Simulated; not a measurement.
# Property card for ZnCu

ZnCu in space group Fd-3m (No. 227; Cu on 8b, Zn on 8a), a = b = c = 5.845 Å, α = β = γ = 90.00°; the cell used has 4 atoms.

Space group Fd-3m (No. 227); conventional cell a = 5.845 Å, b = 5.845 Å, c = 5.845 Å, α = 90.00°, β = 90.00°, γ = 90.00°.

Method: r²SCAN (plane waves, PAW). The cell and atoms are relaxed at this level. Other levels are named where they apply.

**Cell and energy**

```
Item                                                           Result
-----------------------------------------------------  --------------
Volume per atom                                              12.48 Å³
Density                                                    8.58 g/cm³
Formation energy from the elements (no fitted shifts)  -0.070 eV/atom
```

**Electronic structure**

```
Item                                                                         Value
------------------------------------  --------------------------------------------
Electronic character                                             metallic (no gap)
Density of states at the Fermi level  0.24 states/eV per atom (mean over ±0.08 eV)
```

**Mechanics**

```
Quantity                                                               Result
-------------------------------------  --------------------------------------
Bulk modulus (Birch–Murnaghan fit)                                    134 GPa
Pressure derivative B′                                                    5.0
Elastic constants (relaxed ions, GPa)        C11 = 135, C12 = 133, C44 = 97.2
Mechanical stability                   marginal (C11 − C12 only just above 0)
```

**Charges**

```
Property                      Value
-------------  --------------------
Bader charges  Cu -0.13, Zn +0.13 e
```

The start of the workflow was typed in or built on a structure type; neither database checked (COD, Materials Project) lists it. It is not the phase usual at ambient conditions (space group No. 221). The r²SCAN relaxation kept the symmetry of its start; its stability against distortions is not shown here. No spin polarisation was allowed. As this level gives no gap, shear constants depend on the k-mesh and smearing (17×17×17 and Fermi–Dirac, 0.1 eV here), and C11 − C12 is too small for its sign to be certain. The references are the lowest solids computed at this level, not always the standard phases.

Potentials: the earlier of the program's two PAW sets. The files were generated under PBE; for other functionals the program regenerates the frozen cores, and for LDA and PBEsol the local potential too.
